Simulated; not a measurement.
RbAlF₄ in space group P4/mmm (No. 123; Rb on 1a, Al on 1d, F on 2h, F on 2e), PBE (plane waves, PAW). The conduction-band minimum lies at Γ, with 1 equivalent valley. Second derivatives d²E/dk² of the lowest band at one valley (eV·Å²), along Cartesian directions:

```csv
direction,d²E/dk²
[100],15.39
[010],15.39
[001],14.84
[110],15.39
[101],15.11
[011],15.11
```

### Question
Find the principal effective masses, the density-of-states mass and the conductivity mass.

### Answer
Off-diagonal terms follow from H_xy = H[110] − (H_xx + H_yy)/2, and m*/mₑ = 7.620 eV·Å² over each eigenvalue: 0.50, 0.50, 0.51. One valley's DOS mass (m₁m₂m₃)^(1/3) = 0.50, conductivity mass 3/(Σ 1/mᵢ) = 0.50 mₑ.

### Question
What effective density of states Nc follows at 300 K for parabolic valleys?

### Answer
Nc = 2.509e19 × 1 × (0.50)^(3/2) ≈ 8.9e18 cm⁻³.

The workflow started from a Materials Project entry (that database holds measured and hypothetical structures alike); the Crystallography Open Database files this formula in space group No. 123, but the cells were not matched. Whether it is the stable phase at ambient conditions was not checked. The cell was relaxed with PBE under the symmetry of its start; whether a distortion lowers the energy is not shown. Spin–orbit coupling is left out wherever it is not named.

Potentials: the later of the program's two PAW sets.

Edges and masses are those of Kohn–Sham bands, whose gap is no quasiparticle gap.
